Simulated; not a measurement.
An input:

Input:
```yaml
crystal:
  lattice:
    - [0.0, 2.7223029762, 2.7223029762]
    - [2.7223029762, 0.0, 2.7223029762]
    - [2.7223029762, 2.7223029762, 0.0]
  atoms:
    - { symbol: Si, position: [0.25, 0.25, 0.25] }
    - { symbol: Si, position: [0.75, 0.75, 0.75] }
    - { symbol: Ni, position: [0.0, 0.0, 0.0] }
kpoints:
  mp_grid: { grid: [13, 13, 13] }
  band_path:
    path:
      - [[0.0, 0.0, 0.0], [0.5, 0.0, 0.5], [0.625, 0.25, 0.625]]  # Γ-X-U
      - [[0.375, 0.375, 0.75], [0.0, 0.0, 0.0], [0.5, 0.5, 0.5], [0.5, 0.25, 0.75], [0.5, 0.0, 0.5]]  # K-Γ-L-W-X
    npoints: 18
basis: { xc_grid: 2 }
hamiltonian:
  xc: pbe
  pseudopotentials: { paw: { folder: ./paw }, kind: paw }
scf:
  n_extra_bands: 8
  convergence: { dr2_threshold: 0.0000000001 }
  occupations: { method: gaussian, width: 0.05 }
checkpoint: { write: metal.run }
output:
  forces: true
  stress: true
  eigenvalues: true
  cutoff_correction: 700 eV
  dos:
    e_range: [-15.0, 12.0]
    de: 0.05
    nscf_kmesh: { grid: [20, 20, 20] }
    projected: { site_lists: { cell: [Ni, Si] } }
```

### Question
How many symmetry operations and irreducible k-points will the run report?

### Answer
48 operations, 84 of 2197 k-points.

### Question
With a cutoff of 420 eV, how many plane waves at Γ?

### Answer
749.

It took around 13 core-seconds (rough) on shared server cores.

Space group Fm-3m (fluorite or antifluorite type). The PBE relaxation kept the symmetry of its start. No spin polarisation was allowed.

Potentials: the earlier of the program's two PAW sets.

The program is a plane-wave DFT code.
